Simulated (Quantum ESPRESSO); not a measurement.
## Mo2W2Se8 (input and log of a self-consistent run)

Simulated, not a measurement. The program is pw.x of Quantum ESPRESSO 7.5 (plane-wave density functional theory). The cell is made up: 12 atoms on a layered 2H lattice, with randomly drawn elements, strain and displacements, not relaxed. PseudoDojo standard norm-conserving files (v0.5 for PBE, v0.4.1 for LDA and PBEsol) set the functional; there is no spin polarisation, spin-orbit coupling or dispersion term, and the masses in the input are unused placeholders.

Input:

```
&control calculation='scf', pseudo_dir='./dojo.nc.sr.pbe.v0_5.standard.upf', outdir='./o', disk_io='low', tprnfor=.true., tstress=.true. /
&system ibrav=0, nat=12, ntyp=3, nbnd=98, ecutwfc=85.99341389, nosym=.true., tot_charge=0,
 occupations='smearing', smearing='fd', degauss=0.0018374661
/
&electrons conv_thr=7.350e-09, electron_maxstep=60, /
ATOMIC_SPECIES
Mo 1.0 Mo.upf
Se 1.0 Se.upf
W 1.0 W.upf
CELL_PARAMETERS angstrom
3.2975 0.0139 -0.0
0.0241 5.7732 0.0538
-0.0001 0.1245 13.3247
ATOMIC_POSITIONS angstrom
Mo 0.0044 2.0188 3.2907
Mo 1.6639 1.0458 9.9542
W 1.6381 4.8141 3.3824
W 0.0649 4.0056 10.0396
Se 0.0711 1.9648 8.407
Se 0.014 2.0132 11.6688
Se 1.6589 0.9049 1.6442
Se 1.6614 1.0613 5.032
Se 1.6793 4.9067 8.4017
Se 1.7176 4.9504 11.7514
Se 0.0163 3.83 1.7674
Se -0.0258 3.9567 5.0246
K_POINTS automatic
7 4 2 1 1 1
```

The log is shortened where brackets say so; the opening notice, blank lines, dates and the lines on written files are dropped, and the path of the files is cut. It prints rydbergs, bohrs and kilobars, and counts compression as positive stress.

```
     Program PWSCF v.7.5
     Parallel version (MPI & OpenMP), running on       4 processor cores
     Number of MPI processes:                 4
     Threads/MPI process:                     1
     [start-up lines left out]
     bravais-lattice index     =            0
     lattice parameter (alat)  =       6.2314  a.u.
     unit-cell volume          =    1711.6304 (a.u.)^3
     number of atoms/cell      =           12
     number of atomic types    =            3
     number of electrons       =       184.00
     number of Kohn-Sham states=           98
     kinetic-energy cutoff     =      85.9934  Ry
     charge density cutoff     =     343.9737  Ry
     scf convergence threshold =      7.3E-09
     mixing beta               =       0.7000
     number of iterations used =            8  plain     mixing
     Exchange-correlation= PBE
                           (   1   4   3   4   0   0   0)
     [axes and pseudopotential details left out]
   Cartesian axes
     site n.     atom                  positions (alat units)
         1        Mo     tau(   1) = (   0.0013343   0.6122159   0.9979290  )
         2        Mo     tau(   2) = (   0.5045899   0.3171465   3.0186843  )
         3        W      tau(   3) = (   0.4967659   1.4599112   1.0257377  )
         4        W      tau(   4) = (   0.0196814   1.2147276   3.0445825  )
         5        Se     tau(   5) = (   0.0215616   0.5958400   2.5494846  )
         6        Se     tau(   6) = (   0.0042456   0.6105177   3.5386494  )
         7        Se     tau(   7) = (   0.5030736   0.2744176   0.4986157  )
         8        Se     tau(   8) = (   0.5038318   0.3218470   1.5259910  )
         9        Se     tau(   9) = (   0.5092601   1.4879928   2.5478773  )
        10        Se     tau(  10) = (   0.5208748   1.5012452   3.5636984  )
        11        Se     tau(  11) = (   0.0049431   1.1614757   0.5359770  )
        12        Se     tau(  12) = (  -0.0078240   1.1998984   1.5237469  )
     number of k points=    28  Fermi-Dirac smearing, width (Ry)=  0.0018
                       cart. coord. in units 2pi/alat
        k(    1) = (   0.0711319   0.0705300   0.0612103), wk =   0.0714286
        k(    2) = (   0.0711270   0.0716832  -0.0625380), wk =   0.0714286
     [further k points left out]
     Dense  grid:   184433 G-vectors     FFT dimensions: (  40,  72, 150)
     Estimated max dynamical RAM per process >     629.86 MB
     Estimated total dynamical RAM >       2.33 GB
     Initial potential from superposition of free atoms
     starting charge     183.9955, renormalised to     184.0000
     Starting wfcs are  112 randomized atomic wfcs
     total cpu time spent up to now is        9.0 secs
     per-process dynamical memory:   461.7 Mb
     Self-consistent Calculation
     iteration #  1     ecut=    85.99 Ry     beta= 0.70
     Davidson diagonalization with overlap
     ethr =  1.00E-02,  avg # of iterations =  2.0
     Threshold (ethr) on eigenvalues was too large:
     Diagonalizing with lowered threshold
     Davidson diagonalization with overlap
     ethr =  5.45E-04,  avg # of iterations =  2.0
     total cpu time spent up to now is       50.0 secs
     total energy              =   -2524.19562921 Ry
     estimated scf accuracy    <       1.03614484 Ry
     iteration #  2     ecut=    85.99 Ry     beta= 0.70
     Davidson diagonalization with overlap
     ethr =  5.63E-04,  avg # of iterations =  8.6
     total cpu time spent up to now is       80.2 secs
     total energy              =   -2522.75291196 Ry
     estimated scf accuracy    <      19.04708196 Ry
     iteration #  3     ecut=    85.99 Ry     beta= 0.70
     Davidson diagonalization with overlap
     ethr =  5.63E-04,  avg # of iterations =  8.3
     total cpu time spent up to now is      107.5 secs
     total energy              =   -2524.76874448 Ry
     estimated scf accuracy    <       0.19685268 Ry
     iteration #  4     ecut=    85.99 Ry     beta= 0.70
     Davidson diagonalization with overlap
     ethr =  1.07E-04,  avg # of iterations = 10.8
     total cpu time spent up to now is      132.9 secs
     total energy              =   -2524.77938207 Ry
     estimated scf accuracy    <       0.10180082 Ry
     iteration #  5     ecut=    85.99 Ry     beta= 0.70
     Davidson diagonalization with overlap
     ethr =  5.53E-05,  avg # of iterations = 11.0
     total cpu time spent up to now is      159.4 secs
     total energy              =   -2524.78970435 Ry
     estimated scf accuracy    <       0.04375669 Ry
     [iterations 6 to 13 left out]
     iteration # 14     ecut=    85.99 Ry     beta= 0.70
     Davidson diagonalization with overlap
     ethr =  1.99E-09,  avg # of iterations =  4.4
     total cpu time spent up to now is      360.6 secs
     total energy              =   -2524.79704841 Ry
     estimated scf accuracy    <       0.00000025 Ry
     iteration # 15     ecut=    85.99 Ry     beta= 0.70
     Davidson diagonalization with overlap
     ethr =  1.37E-10,  avg # of iterations =  6.0
     total cpu time spent up to now is      385.9 secs
     total energy              =   -2524.79704849 Ry
     estimated scf accuracy    <       0.00000053 Ry
     iteration # 16     ecut=    85.99 Ry     beta= 0.70
     Davidson diagonalization with overlap
     ethr =  1.37E-10,  avg # of iterations =  2.8
     total cpu time spent up to now is      404.5 secs
     total energy              =   -2524.79704851 Ry
     estimated scf accuracy    <       0.00000007 Ry
     iteration # 17     ecut=    85.99 Ry     beta= 0.70
     Davidson diagonalization with overlap
     ethr =  3.63E-11,  avg # of iterations =  4.0
     total cpu time spent up to now is      423.9 secs
     total energy              =   -2524.79704852 Ry
     estimated scf accuracy    <       0.00000002 Ry
     iteration # 18     ecut=    85.99 Ry     beta= 0.70
     Davidson diagonalization with overlap
     ethr =  1.19E-11,  avg # of iterations =  5.0
     total cpu time spent up to now is      445.0 secs
     End of self-consistent calculation
     [lines on levels left out]
!    total energy              =   -2524.79704852 Ry
     estimated scf accuracy    <          1.5E-09 Ry
     smearing contrib. (-TS)   =      -0.00000000 Ry
     internal energy E=F+TS    =   -2524.79704852 Ry
     The total energy is F=E-TS. E is the sum of the following terms:
     one-electron contribution =   -1347.80725168 Ry
     hartree contribution      =     730.34023853 Ry
     xc contribution           =    -495.27062519 Ry
     ewald contribution        =   -1412.05941018 Ry
     convergence has been achieved in  18 iterations
     Forces acting on atoms (cartesian axes, Ry/au):
     atom    1 type  1   force =     0.00194613   -0.08580078    0.07507602
     atom    2 type  1   force =     0.02692973   -0.00295861    0.08784632
     atom    3 type  3   force =     0.00702527    0.05247593    0.01239817
     atom    4 type  3   force =    -0.01446667   -0.04851900    0.03404265
     atom    5 type  2   force =    -0.02564774    0.04880370   -0.05393839
     atom    6 type  2   force =     0.00259418    0.00550013   -0.01275329
     atom    7 type  2   force =    -0.00271530    0.03473241    0.00361351
     atom    8 type  2   force =    -0.00482385   -0.00840163   -0.03675690
     atom    9 type  2   force =     0.01329679    0.00294805   -0.04266150
     atom   10 type  2   force =    -0.00329800   -0.00577816   -0.01336515
     atom   11 type  2   force =    -0.00885310    0.04297131   -0.07970225
     atom   12 type  2   force =     0.00801255   -0.03597336    0.02620081
     Total force =     0.222492     Total SCF correction =     0.000294
     Computing stress (Cartesian axis) and pressure
          total   stress  (Ry/bohr**3)                   (kbar)     P=       31.75
   0.00022504  -0.00003944   0.00004347           33.10       -5.80        6.39
  -0.00003944   0.00010703  -0.00031156           -5.80       15.74      -45.83
   0.00004347  -0.00031156   0.00031537            6.39      -45.83       46.39
     init_run     :      8.10s CPU      8.45s WALL (       1 calls)
     electrons    :    427.73s CPU    436.03s WALL (       1 calls)
     forces       :      3.60s CPU      3.66s WALL (       1 calls)
     stress       :     12.19s CPU     12.53s WALL (       1 calls)
     [timing details left out]
     PWSCF        :   7m32.26s CPU   7m41.51s WALL
     JOB DONE.
```

In other units: free energy -34351.614 eV for the cell, pressure 3.17 GPa, largest force component 2.259 eV/Å. A rerun of a related cell, with the same atoms placed differently, at a cutoff of 1467 eV and k mesh 9 x 6 x 4 moved values by no more than 0.004 eV in energy, 0.02 GPa in stress and 0.006 eV/Å in force.